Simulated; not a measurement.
Input and command of a calculation (plane waves; scalar-relativistic PAW potentials unless the input names others):

```yaml
crystal:
  lattice:
    - [3.3112003144, 0.0, 0.0]
    - [0.0, 3.3112003144, 0.0]
    - [0.0, 0.0, 5.4113950088]
  atoms:
    - { symbol: Tl, position: [0.0, 0.0, 0.0] }
    - { symbol: Sn, position: [0.5, 0.5, 0.5] }
  symmetry: { detect: false }
basis:
  ecutwfc: 500
kpoints:
  mp_grid: { grid: [12, 12, 10] }
hamiltonian:
  xc: r2scan
scf:
  occupations: { method: gaussian, width: 0.1 }
output:
  forces: true
  eigenvalues: true
  stress: true
```

```bash
dft run input.yaml --threads 1 --pin off --max-ram 2560MiB --backend cpu --events-out ev --progress --plain --runs-dir out
```

Abridged log:
```
Pseudopotentials: kind: paw
Pseudopotential: Tl, paw, valence charge 13, recommended cutoff 500 eV (meta_gga)
Pseudopotential: Sn, paw, valence charge 14, recommended cutoff 500 eV (meta_gga)
Functional definition: r2SCAN
Crystal: 2 atoms, lattice volume = 59.331 Å³
Basis set: ecut = 500 eV, 1507 PW (Γ), exchange–correlation on 100×100×160 points (64 copies of the dense FFT grid, shifted against one another)
Bands: 18, of which v1, the nominal top of the filled ones, is band 14 counted from 1 (13 counted from 0)
Symmetry: 1 space group operations
k-points: 724 of 1440 (time reversal used)
Initial density: superposition of atomic densities (neutral atoms: chi_scale 0, normalization atom), corrected by the library's trained network
Initial wavefunctions: pseudopotential atomic-orbital guess
Functional: x = r2scan, c = r2scan; τ floored in thin density (d = 2e-4 eV/Å³)
SCF iter   1: F=—  HF=-17496.959833 eV  |F-HF|=—  |Δ(HF+E_count)|=         —  Δρ=6.81e-3  dr2=2.05e-2  dr2_τ=5.96e-3  ethr=1.77e-3  ⟨swp⟩=5.8  Hψ=67103  notcnv=0
SCF iter   2: F=—  HF=-17496.959963 eV  |F-HF|=—  |Δ(HF+E_count)|=   1.30e-4  Δρ=2.99e-3  dr2=4.57e-3  dr2_τ=2.95e-4  ethr=7.59e-5  ⟨swp⟩=2.0  Hψ=26688  notcnv=0  defer=117
SCF iter   3: F=—  HF=-17496.959526 eV  |F-HF|=—  |Δ(HF+E_count)|=   4.37e-4  Δρ=6.52e-4  dr2=5.13e-4  dr2_τ=5.42e-6  ethr=1.69e-5  ⟨swp⟩=2.0  Hψ=18397  notcnv=0  defer=117
SCF iter   4: F=—  HF=-17496.959681 eV  |F-HF|=—  |Δ(HF+E_count)|=   1.55e-4  Δρ=2.61e-4  dr2=7.68e-5  dr2_τ=9.48e-7  ethr=1.90e-6  ⟨swp⟩=3.0  Hψ=22841  notcnv=0  defer=117
SCF iter   5: F=—  HF=-17496.959690 eV  |F-HF|=—  |Δ(HF+E_count)|=   8.44e-6  Δρ=8.10e-5  dr2=1.17e-5  dr2_τ=4.70e-8  ethr=2.84e-7  ⟨swp⟩=3.0  Hψ=22835  notcnv=0  defer=117
SCF iter   6: F=—  HF=-17496.959691 eV  |F-HF|=—  |Δ(HF+E_count)|=   1.51e-6  Δρ=2.98e-5  dr2=3.56e-7  dr2_τ=2.50e-8  ethr=4.33e-8  ⟨swp⟩=2.0  Hψ=15466  notcnv=0  defer=117
SCF iter   7: F=-17496.959692 eV  HF=-17496.959692 eV  |F-HF|=4.80e-8  |Δ(HF+E_count)|=   4.90e-7  Δρ=7.85e-6  dr2=5.49e-8  dr2_τ=6.14e-10  ethr=3.70e-10  ⟨swp⟩=7.4  Hψ=59740  notcnv=0
SCF 1 converged in 7 iterations: F = -17496.959692 eV  dr2 = 5.49e-8
SCF converged after 7 iterations
Free energy (F): -17496.959692 eV
Harris-Foulkes:  -17496.959692 eV  (|F-HF|=4.80e-8)
Internal energy: -17496.955304 eV  (E = F + TS)
E sigma→0 (E₀):  -17496.957498 eV
Entropy (-TS):   -0.004387 eV (-2.194 meV/atom)
Fermi energy:    9.648921 eV
--- Forces (eV/Å), atoms counted from 1 ---
  atom   1  Tl    -0.00000004     0.00000002     0.00000002
  atom   2  Sn     0.00000000     0.00000000    -0.00000001
--- Stress (GPa, compression-positive) ---
       -1.203978       0.000000       0.000000
        0.000000      -1.203978       0.000000
        0.000000       0.000000      -0.531151
  P = ⅓ Tr σ = -0.9797 GPa (-9.797 kbar)
```

Apart from outputs and empty bands, the input differs from a reference run on usual settings in crystal.symmetry: not typed → {"detect": false}. The reference, at the same geometry (not necessarily relaxed), gave pressure -0.98 GPa, largest force 0.000 eV/Å, no gap on the mesh. This run converged in 7 SCF iterations (reference: 7) with an energy at zero smearing within 0.01 meV/atom of the reference's, pressure -0.98 GPa, largest force 0.000 eV/Å, no gap on the mesh.

The run took 2.5 min on 1 thread of Arm Neoverse V2, on a shared host, peak memory 1.2 GiB.